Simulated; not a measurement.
TiO:
```
TiO
1.0
    0.00000     2.12829     2.12829
    2.12829     0.00000     2.12829
    2.12829     2.12829     0.00000
Ti O
1 1
Direct
  0.00000   0.00000   0.00000
  0.50000   0.50000   0.50000
```

Relaxed with r²SCAN.

Question: Map the valence electron density (e/Å³), cut off at 5 on the plane through (0.000, 0.000, 0.000) spanned by u = [1, 0, 0] and v = [0, 1, -1] in lattice vectors, from the unnamed program at the r²SCAN level (PAW).

Answer: x is the fraction of u, y of v (the angle between them is 90°; rows are the nearest grid lines); atoms in the plane: Ti at (0.00, 0.00), O at (0.50, 0.50).
```
|@@@%:       :%@@@|
|@@@#:       :#@@@|
|@@@=.       .=@@@|
|%#=.         .=#%|
|::.   .....   .::|
|     .:-=-:.     |
|    .:+%@%+:.    |
|    .-%@@@%-.    |
|    .=@@@@@=.    |
|    .-%@@@%-.    |
|    .:+%@%+:.    |
|     .:-=-:.     |
|::.   .....   .::|
|%#=.         .=#%|
|@@@=.       .=@@@|
|@@@#:       :#@@@|
|@@@%:       :%@@@|
```
Scale: ten equal steps from 0.161 (start of ' ') to 5.00 (end of '@'), in the order ' .:-=+*#%@'; x runs from 0.000 to 1.00, y from 0.000 (bottom) to 1.00 (top).

The density is the valence pseudo-density with augmentation charge, so density and ELF within about 1 Å of a nucleus are not all-electron values.

Space group Fm-3m (rock salt). The workflow started from an entry of the Crystallography Open Database (COD), which files this formula under 2 space groups. Whether it is the stable phase at ambient conditions was not checked. The cell was relaxed with r²SCAN under the symmetry of its start; of distortions, only those at the zone centre were tested. No spin polarisation was allowed.

Potentials: the later of the program's two PAW sets.
